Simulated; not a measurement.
Question: Monolayer Mo2CO2 (M2XT2 MXene (fcc sites)-type, P-3m1 in the vacuum cell, 5 atoms) is relaxed with DFT-r²SCAN+D4 with PAW potentials. What in-plane lattice and thickness result?

Answer: a = 3.078 Å; 4.43 Å between the outermost nuclei.

Electronic character: metallic. Work function: 6.44 eV. Gap with spin–orbit coupling: none. Bader charges: O -1.09, Mo +1.89, C -1.60 e.

The layer was typed in or built on a layer type; whether it exists free-standing was not checked. The r²SCAN+D4 relaxation kept the symmetry of its start; its stability against distortions is not shown here. The run is not spin-polarised. No Hubbard U is applied. Spin–orbit coupling is left out wherever it is not named.

Potentials: the later of the program's two PAW sets.
